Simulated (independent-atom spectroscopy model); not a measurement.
Calculated for a thin film: kinematic factor at the mean atomic weight, Rutherford cross section in the laboratory frame with L'Ecuyer screening, area = atoms × cross section. Energy loss, isotope splitting and nuclear resonances are left out, resolution is ideal, and atoms about as light as the ion give no peak. Conditions: 0.3 MeV ¹H ions, scattering angle 120°.

Question: Which composition gives this spectrum?

| energy (keV) | relative intensity |
| --- | --- |
| 291.2 | 93.3 |
| 294.3 | 100.0 |

In this model the signal per atom, relative to the largest, is 0.466 for the peak at 291.2, 1.00 for the peak at 294.3.

A. Tb₂Ru
B. Tb₅Ru₂
C. TbRu₂
D. Tb₃Ru

Answer: C. Assignments: 291.2 Ru, 294.3 Tb. Intensity over signal per atom gives Ru 93.3/0.466 ≈ 200, Tb 100.0/1.00 ≈ 100, in the ratio 2 : 1.
